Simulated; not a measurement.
# LiPt, vacancy hop by nudged elastic band

Run with:

```bash
dft run input.yaml --threads 4 --pin off --max-ram 8192MiB --backend cpu --events-out ev --progress --plain --runs-dir out
```

Input:

```yaml
crystal:
  lattice:
    - [5.5178198, 1.36e-06, 0.0]
    - [-2.75890872, 4.7785728, 0.0]
    - [0.0, 0.0, 8.54776264]
  atoms:
    - { symbol: Li, position: [0.16949715, 0.33703513, 0.2460182] }
    - { symbol: Pt, position: [-0.00257511, 0.00222669, -0.00298386] }
    - { symbol: Li, position: [0.16216182, 0.33287344, 0.74945279] }
    - { symbol: Li, position: [0.1636309, 0.82747437, 0.24802328] }
    - { symbol: Pt, position: [-0.00515482, 0.49778864, 0.00046811] }
    - { symbol: Li, position: [0.15933531, 0.83152916, 0.74618718] }
    - { symbol: Pt, position: [0.00107158, 0.50663038, 0.50274636] }
    - { symbol: Li, position: [0.66978198, 0.33720277, 0.25229979] }
    - { symbol: Pt, position: [0.49393129, -0.00125688, 0.00485381] }
    - { symbol: Li, position: [0.6607608, 0.32388796, 0.75472903] }
    - { symbol: Pt, position: [0.49447678, 0.00341313, 0.50320839] }
    - { symbol: Li, position: [0.67605397, 0.83256939, 0.24764087] }
    - { symbol: Pt, position: [0.50388008, 0.5030948, 0.00068351] }
    - { symbol: Li, position: [0.666805, 0.83311531, 0.74580933] }
    - { symbol: Pt, position: [0.50142955, 0.50315345, 0.49598022] }
kpoints:
  mp_grid: { grid: [3, 3, 2] }
magnetization:
  spin_polarized: false
scf:
  occupations: { method: fermi_dirac, width: 0.05 }
hamiltonian:
  pseudopotentials: { kind: paw }
  xc: pbesol
basis:
  ecutwfc: 420
neb:
  images: 5
  relax_end_points: true
  climbing: true
  f_tol: 0.1
  max_iterations: 40
  order_check: false
  final_atoms:
    - { symbol: Li, position: [0.16949715, 0.33703513, 0.2460182] }
    - { symbol: Pt, position: [-0.00257511, 0.00222669, -0.00298386] }
    - { symbol: Li, position: [0.16216182, 0.33287344, 0.74945279] }
    - { symbol: Li, position: [0.1636309, 0.82747437, 0.24802328] }
    - { symbol: Pt, position: [-0.00515482, 0.49778864, 0.00046811] }
    - { symbol: Li, position: [0.15933531, 0.83152916, 0.74618718] }
    - { symbol: Pt, position: [-0.00498735, 0.9951245, 0.4985366] }
    - { symbol: Li, position: [0.66978198, 0.33720277, 0.25229979] }
    - { symbol: Pt, position: [0.49393129, -0.00125688, 0.00485381] }
    - { symbol: Li, position: [0.6607608, 0.32388796, 0.75472903] }
    - { symbol: Pt, position: [0.49447678, 0.00341313, 0.50320839] }
    - { symbol: Li, position: [0.67605397, 0.83256939, 0.24764087] }
    - { symbol: Pt, position: [0.50388008, 0.5030948, 0.00068351] }
    - { symbol: Li, position: [0.666805, 0.83311531, 0.74580933] }
    - { symbol: Pt, position: [0.50142955, 0.50315345, 0.49598022] }
```

Origin of the cell: a database entry, scaled a little.

The cell is 2×2×2 cells of LiPt with one Pt taken out; atom 7 (Pt) hops into the empty site, 2.71 Å away before the end points are relaxed. All atoms were shaken by about 0.02 Å first.

Output (shortened):

```
Warning: neb: disabling space-group detection — the band's intermediate images generally break the endpoint symmetry, so no spatial operation reduces the k-mesh or symmetrises the density, ex […]
Pseudopotentials: kind: paw
Pseudopotential: Li, paw, valence charge 3, recommended cutoff 420 eV (normal), Li.paw
Pseudopotential: Pt, paw, valence charge 18, recommended cutoff 420 eV (normal), Pt.paw
Functional definition: PBEsol
  exchange = pbesol_x
  correlation = pbesol_c
parallel-image band execution: 2 concurrent image workers
NEB image 0
Crystal: 15 atoms, lattice volume = 225.381 Å³
Basis set: ecut = 420 eV, 4367 PW (Γ), exchange–correlation on 80×80×120 points (8 copies of the dense FFT grid, shifted against one another)
Bands: 90, of which v1, the nominal top of the filled ones, is band 75 counted from 1 (74 counted from 0)
Symmetry: 1 space group operations
k-points: 10 of 18 (time reversal used)
[… 5 lines left out …]
Initial density: superposition of atomic densities (neutral atoms: chi_scale 0, normalization atom), corrected by the library's trained network
Functional: x = pbesol(κ = 0.804, μ = 0.123457), c = pbesol(β = 0.046)
SCF iter   1: F=—  HF=-88317.858316 eV  Δρ=6.22e-3  dr2=7.16e-2  defer=11
SCF iter   2: F=—  HF=-88317.849041 eV  Δρ=2.78e-3  dr2=2.40e-2  defer=58
SCF iter   3: F=—  HF=-88317.843111 eV  Δρ=1.32e-3  dr2=6.22e-3  defer=58
[… 2 lines left out …]
SCF iter   6: F=—  HF=-88317.841845 eV  Δρ=3.06e-5  dr2=2.40e-6  defer=58
SCF iter   7: F=—  HF=-88317.841845 eV  Δρ=1.08e-5  dr2=5.95e-7  defer=58
SCF iter   8: F=-88317.841845 eV  HF=-88317.841845 eV  Δρ=2.80e-6  dr2=3.61e-8
NEB iter   1: max|band force component| = 2.057e0 eV/Å  barrier→ = 1.9711 eV  barrier← = 1.9713 eV  Δτ_max = 0.1955 Å  (68 SCF iters)
NEB iter   2: max|band force component| = 3.595e-1 eV/Å  barrier→ = 1.3647 eV  barrier← = 1.3648 eV  CI = image 3  Δτ_max = 0.1058 Å  (40 SCF iters)
NEB iter   3: max|band force component| = 1.289e-1 eV/Å  barrier→ = 1.2902 eV  barrier← = 1.2904 eV  CI = image 3  Δτ_max = 0.0553 Å  (40 SCF iters)
NEB iter   4: max|band force component| = 5.984e-2 eV/Å  barrier→ = 1.2727 eV  barrier← = 1.2728 eV  CI = image 3  Δτ_max = 0.0618 Å  (35 SCF iters)
NEB iter   5: max|band force component| = 1.686e-1 eV/Å  barrier→ = 1.2651 eV  barrier← = 1.2652 eV  CI = image 3  Δτ_max = 0.0778 Å  (7 SCF iters)
NEB iter   6: max|band force component| = 6.712e-2 eV/Å  barrier→ = 1.2638 eV  barrier← = 1.2639 eV  CI = image 3  Δτ_max = 0.0000 Å  (34 SCF iters)
--- NEB band (7 images, 6 band iterations, 224 SCF iterations, 44 more in tests of the images' electronic states and relaxations of end points) ---
  forward barrier  = 1.263805 eV
  backward barrier = 1.263939 eV
  lagrangian_above_aufbau_ev (what the smearing adds, to first order; not taken off the barriers): saddle image -0.025810 eV, end points -0.016168 and -0.016195 eV
  climbing image's point = of an order that was not read
  energies are F+E_penalty+E_count in eV, relative to image 0
  image     s (Å)  Δ vs image 0  max|band force component| (eV/Å)
      0    0.0000      0.000000                                 —
      1    0.5758      0.098283                          4.911e-2
      2    1.1516      0.757194                          5.882e-2
  *   3    1.7277      1.263805                          8.878e-3
      4    2.3054      0.754639                          6.712e-2
      5    2.8830      0.095456                          4.889e-2
      6    3.4605     -0.000134                                 —
```

The converged band:

```csv
image,path over all atoms (Å),ΔF (eV),Pt x,y,z (Å)
0,0.00,0.000,-1.39,2.39,4.27
1,0.58,0.098,-1.67,2.63,4.27
2,1.15,0.757,-1.99,3.04,4.27
3,1.73,1.264,-2.26,3.48,4.27
4,2.31,0.755,-2.50,3.94,4.27
5,2.88,0.095,-2.70,4.41,4.27
6,3.46,0.000,-2.77,4.78,4.27
```

Relaxed start, forces in eV/Å:

```xyz
15
Lattice="5.518 0.000 0.000 -2.759 4.779 0.000 0.000 0.000 8.548" Properties=species:S:1:pos:R:3:forces:R:3 pbc="T T T" image=0
Li   -0.005    1.612    2.188   -0.002   -0.001   -0.004
Pt   -0.008    0.001   -0.003    0.001   -0.002    0.000
Li   -0.009    1.613    6.356    0.000   -0.001    0.004
Li   -1.362    3.971    2.180   -0.007    0.000    0.001
Pt   -1.386    2.392   -0.003    0.003   -0.003   -0.003
Li   -1.371    3.973    6.356   -0.001    0.002    0.006
Pt   -1.393    2.391    4.271    0.012    0.003   -0.003
Li    2.752    1.594    2.128    0.000    0.002   -0.011
Pt    2.752   -0.001   -0.004    0.001   -0.001    0.006
Li    2.750    1.595    6.415    0.000   -0.002    0.011
Pt    2.747    0.007    4.271    0.004   -0.015    0.001
Li    1.360    3.975    2.192    0.001   -0.001   -0.007
Pt    1.370    2.392   -0.002    0.001    0.004   -0.001
Li    1.353    3.973    6.353    0.002    0.003    0.007
Pt    1.374    2.387    4.273   -0.016    0.011   -0.006
```

Highest image (3), forces in eV/Å:

```xyz
15
Lattice="5.518 0.000 0.000 -2.759 4.779 0.000 0.000 0.000 8.548" Properties=species:S:1:pos:R:3:forces:R:3 pbc="T T T" image=3
Li   -0.061    1.560    2.113    0.000    0.000    0.008
Pt    0.039    0.017   -0.004   -0.006   -0.005    0.000
Li   -0.061    1.560    6.426    0.000    0.000   -0.008
Li   -1.238    4.067    2.049   -0.006   -0.003    0.004
Pt   -1.348    2.419   -0.004   -0.007   -0.003    0.001
Li   -1.237    4.067    6.491   -0.006   -0.004   -0.004
Pt   -2.255    3.482    4.270    0.007    0.004    0.000
Li    2.744    1.679    2.241    0.008   -0.004    0.002
Pt    2.826    0.042   -0.004   -0.001   -0.001   -0.001
Li    2.744    1.679    6.299    0.008   -0.003   -0.002
Pt    2.759    0.006    4.270    0.003    0.002    0.000
Li    1.443    3.933    2.241    0.000    0.009    0.002
Pt    1.416    2.414   -0.004    0.005    0.003    0.000
Li    1.443    3.933    6.299    0.001    0.009   -0.002
Pt    1.020    2.188    4.270   -0.005   -0.002    0.000
```

Relaxed end, forces in eV/Å:

```xyz
15
Lattice="5.518 0.000 0.000 -2.759 4.779 0.000 0.000 0.000 8.548" Properties=species:S:1:pos:R:3:forces:R:3 pbc="T T T" image=6
Li    0.010    1.581    2.184    0.000    0.000    0.000
Pt   -0.006   -0.002   -0.005    0.002    0.001    0.000
Li    0.009    1.580    6.353    0.000    0.000    0.000
Li   -1.386    3.999    2.184    0.000    0.000    0.000
Pt   -1.387    2.387   -0.005    0.000    0.000    0.000
Li   -1.388    3.998    6.352    0.000    0.001    0.001
Pt   -2.770    4.775    4.269   -0.002   -0.002    0.000
Li    2.735    1.581    2.184   -0.001    0.000    0.000
Pt    2.749   -0.002   -0.005   -0.001    0.001    0.000
Li    2.733    1.580    6.355    0.001    0.000    0.000
Pt    2.755   -0.003    4.269    0.002   -0.002    0.000
Li    1.372    3.980    2.123    0.000    0.000    0.001
Pt    1.372    2.385   -0.005    0.000   -0.002    0.000
Li    1.372    3.980    6.415    0.000    0.000   -0.001
Pt    1.372    2.392    4.269   -0.001    0.002    0.000
```

Barrier of this path: 1.26 eV forwards, 1.26 eV backwards, after 6 band iterations.

Caveats: no moments, though an odd count or open d shells may carry them; no spin-orbit coupling, though heavy elements are present; the k mesh is coarse if the cell is a metal; a small cell with a neutral vacancy and no spin, whose shape can make like sites unlike; the cell is held at a rescaled volume, and strain moves barriers; the hop was drawn among near neighbours and need not be the easiest path; few images and a loose tolerance, and neither the top nor the ends were tested for their order.

It ran for 2.5 min on 4 threads of Arm Neoverse V2, with other jobs on the host, peak memory 1.2 GiB, from the program's own first density.
